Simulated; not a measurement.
A short materials screen. For a tunnel junction or a leaky gate film, the slowest evanescent state at the electrodes' Fermi level sets the resistance.

The reference row is α-quartz SiO2. The Fermi level is put at mid-gap. Of the planes computed for each crystal, the one with the slowest decay is listed. Wanted: the thickness for 6 decades of attenuation, and how many decades a 1.5 nm film gains over the reference.

Methods, by column (unnamed code with an older set of its potentials): plane, in the cell as filed, gap, decay constant k, slowest state: r²SCAN, complex band structure, on cells taken as filed or relaxed beforehand.

Not checked to be the ambient phase: CsAu (CsCl type). Spin–orbit coupling is left out unless named; no shift is given for CsAu (CsCl type), CsBr, CsCl.

Definitions used: decades per nm = 2k × 10 Å/ln 10 = 8.686 k; thickness = 6/(decades per nm); extra decades of a 1.5 nm film = 1.5 × (row − reference).

```tsv
crystal	plane, in the cell as filed	gap on the mesh (eV)	k at mid-gap (1/Å)	planes computed	slowest state	decades per nm	thickness (nm)	decades beyond the reference
CsAu (CsCl type)	(111)	1.33	0.138	3	at Γ	?	?	?
α-quartz SiO2, reference	(111)	6.61	0.496	2	at Γ	4.308	1.39	0.0
CsBr (CsCl type)	(111)	5.18	0.336	3	at Γ	?	?	?
CsCl (CsCl type)	(111)	5.92	0.376	3	at Γ	?	?	?
```

Question: What belongs in the gaps?

Answer: 
- CsBr: decades per nm: 8.686 × 0.336 = 2.918; thickness: 6/2.918 = 2.06 nm; decades beyond the reference: 1.5 × (2.918 − 4.308) = −2.1.
- CsAu (CsCl type): decades per nm: 8.686 × 0.138 = 1.199; thickness: 6/1.199 = 5.00 nm; decades beyond the reference: 1.5 × (1.199 − 4.308) = −4.7.
- CsCl: decades per nm: 8.686 × 0.376 = 3.266; thickness: 6/3.266 = 1.84 nm; decades beyond the reference: 1.5 × (3.266 − 4.308) = −1.6.

By decades per nm (highest first): α-quartz SiO2 (4.308 ± 0.26), CsCl (3.266 ± 0.20), CsBr (2.918 ± 0.18), CsAu (CsCl type) (1.199 ± 0.072). The ± follows from allowances picked for this note (decay constant k 6 %), carried to first order and added in quadrature; ≈ joins neighbours closer than their two ± added in quadrature. On this figure 0 of 3 candidates do clearly better than the reference.

The gaps are the functional's own, as a rule smaller than measured ones, and k shrinks with them; planes not computed could decay more slowly; interface matching and symmetry filtering by the electrodes are not included. Where several phases of a formula are at hand, those over 0.1 eV/atom above the lowest were not drawn (by r²SCAN where it compared them, else by the largest value; a layered or molecular lowest phase counts only with a dispersion term); other phases could lie lower still. Crystals of Pb, Bi, Tl or Hg, those whose gap spin–orbit coupling moves by over 0.3 eV, and those of Te, I or Sb with no such test at hand were not drawn. Rows were sampled with a lean to familiar crystals, related or not, whatever their agreement with measurement; tables with many equal figures were not kept. Limits of the draw: gap over 1 eV, no layered crystals, primitive or conventional cells alone; no unfamiliar magnets, and cubic perovskites only if shown or known to be stable. As a rule kept out of such tables: 4f compounds, open-shell compounds run without a Hubbard term, cells found unstable in the tests at hand, cells close to a higher symmetry, and runs set to a pressure or over 12 % in volume from the crystal's fullest run.
